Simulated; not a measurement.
Te2W:
```
CELL_PARAMETERS angstrom
      3.54375     0.00000     0.00000
     -1.77187     3.06898     0.00000
      0.00000     0.00000    14.29120
ATOMIC_POSITIONS crystal
  Te 0.33333 0.66667 0.37575
  Te 0.66667 0.33333 0.62425
  Te 0.66667 0.33333 0.87575
  Te 0.33333 0.66667 0.12425
  W  0.33333 0.66667 0.75000
  W  0.66667 0.33333 0.25000
```

Relaxed with r²SCAN+D4. Special points in fractions of this cell's reciprocal vectors: Γ (0.000, 0.000, 0.000); M (0.500, 0.000, 0.000); K (0.333, 0.333, 0.000); A (0.000, 0.000, 0.500); L (0.500, 0.000, 0.500); H (0.333, 0.333, 0.500).

Problem. List the band energies nearest the valence-band maximum at these points for plane-wave PAW r²SCAN+D4.

Solution. In eV from the valence-band maximum; about four levels below and three above (degenerate sets whole), none deeper than 8.9 eV; points with the same levels are listed once.

| k | below | above |
|---|---|---|
| Γ | -1.12 -1.12 -0.99 -0.80 -0.04 | 3.06 3.06 3.14 3.14 |
| M | -1.23 -1.14 -0.89 -0.68 | 1.73 1.76 1.98 |
| K | -2.09 -2.09 -0.22 0.00 | 1.07 1.07 1.63 |
| A | -1.13 -1.13 -1.13 -1.13 -0.20 -0.20 | 3.08 3.08 3.08 3.08 |
| L | -1.17 -1.17 -0.79 -0.79 | 1.74 1.74 2.11 2.11 |
| H | -2.20 -2.20 -0.13 -0.13 | 1.07 1.07 2.07 2.07 |

Space group P6_3/mmc. The first step of the workflow began from a Materials Project structure, measured or hypothetical; the Crystallography Open Database copy checked does not list it. COD files the formula under space group No. 31. Its standing as an ambient phase is unchecked. Symmetry was held in the r²SCAN+D4 relaxation; whether a distortion lowers the energy is not shown. No spin polarisation was allowed. Spin–orbit coupling is left out wherever it is not named.

Potentials: the later of the program's two PAW sets.
